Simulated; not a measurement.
Na2S:
```xyz
3
Lattice="0.0000 3.2556 3.2556 3.2556 0.0000 3.2556 3.2556 3.2556 0.0000" Properties=species:S:1:pos:R:3 pbc="T T T"
Na     1.6278     1.6278     1.6278
Na     4.8834     4.8834     4.8834
S      0.0000     0.0000     0.0000
```

Relaxed with r²SCAN.

Question: Give the optical modes at the zone centre with their infrared and Raman activity from DFPT, the unnamed program at the r²SCAN level (PAW).

Answer: Transverse frequencies, without the LO–TO term; a row sums one degenerate level.

| ω (cm⁻¹) | degeneracy | IR ((D/Å)²/amu) | Raman (Å⁴/amu) | activity | symmetry |
|---|---|---|---|---|---|
| 193 | 3 | 0.00 | 3.5 | Raman | T2g |
| 213 | 3 | 13.11 | 0 | IR | T1u |

Question: How high does the top mode go among those that the LO–TO term moves?

Answer: 296 cm⁻¹ for q along x.

Space group Fm-3m (anti-fluorite). Symmetry was held in the r²SCAN relaxation; of distortions, only those at the zone centre were tested.

Potentials: the later of the program's two PAW sets.
